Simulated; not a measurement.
## rocksalt-structured PaB

Computed with an electronic-structure code (plane waves, PAW, 420 eV cutoff): PBE+U (U_eff = 3 eV on Pa 5f), scalar-relativistic, collinear spin, Γ-centred 10×10×10 mesh, 0.05 eV Gaussian smearing; PAW files: the program's generated set soft_2.

```xyz
2
Lattice="0.0000 2.6361 2.6361 2.6361 0.0000 2.6361 2.6361 2.6361 0.0000" Properties=species:S:1:pos:R:3 pbc="T T T"
Pa    2.6361    2.6361    2.6361
B     0.0000    0.0000    0.0000
```

This is a trial structure made by placing the elements on a prototype's sites, so it needn't be the stable form.

Magnetic state: non-magnetic, site spin moments none.

The cell above was scaled in volume, its shape and atoms being fixed by the lattice's symmetry. Energies are counted from the cell above.

```
V (Å³/atom)  ΔE (meV/atom)  P from the stress (GPa)
     17.310          25.28                     8.38
     17.585          13.12                     5.89
     17.952           3.19                     2.82
     18.318           0.00                    -0.01
     18.684           2.95                    -2.60
     19.051          11.65                    -4.99
     19.600          34.41                    -8.25
     20.150          67.63                   -11.17
```

Task: Do the energies and the pressures agree? Compare −ΔE/ΔV between neighbouring points (1 meV/Å³ = 0.1602 GPa) with the mean of their pressures.

Result: 
| interval (Å³/atom) | −ΔE/ΔV (GPa) | mean P (GPa) |
| --- | --- | --- |
| 17.31 to 17.59 | 7.1 | 7.1 |
| 17.59 to 17.95 | 4.3 | 4.4 |
| 17.95 to 18.32 | 1.4 | 1.4 |
| 18.32 to 18.68 | -1.3 | -1.3 |
| 18.68 to 19.05 | -3.8 | -3.8 |
| 19.05 to 19.60 | -6.6 | -6.6 |
| 19.60 to 20.15 | -9.7 | -9.7 |
They differ by 0.05 GPa at most.

Task: What do the two routes give for V0, B0 and B0′?

Result: A third-order Birch–Murnaghan fit of the energies: V0 = 18.32 Å³/atom, B0 = 135 GPa, B0′ = 3.1. A polynomial of P in ln V, with B = −dP/d ln V at P = 0: V0 = 18.32 Å³/atom, B0 = 135 GPa, B0′ = 3.2.

B0·V0 = 135.1 GPa × 18.32 Å³ = 15.45 eV/atom sets the scale: near the minimum ΔE ≈ ½ B0 V0 x², with x = V/V0 − 1, and a pressure of 1.4 GPa squeezes the volume by about 1 %. At the ends of the curve: x = −5.5 % predicts 23.4 meV/atom and the run gives 25.3; x = +10.0 % predicts 77.1 meV/atom and the run gives 67.6. The curve is steeper than the parabola on the compressed side and flatter on the expanded side: the bulk modulus rises with pressure.

Scalar-relativistic only: spin–orbit splittings of the heavy atoms' levels are missing. The run wasn't fully tested for a lower electronic state. A U this large suits oxides and halides; in a less ionic compound it may overlocalise the f shell and swell the cell. The run is a metal.

Time and hardware: 8 of the runs behind this (inputs of 2 atoms) took 8.8 to 18 s of wall time each (median 9.4 s), on 2 threads (processor not recorded). The program was a development build.
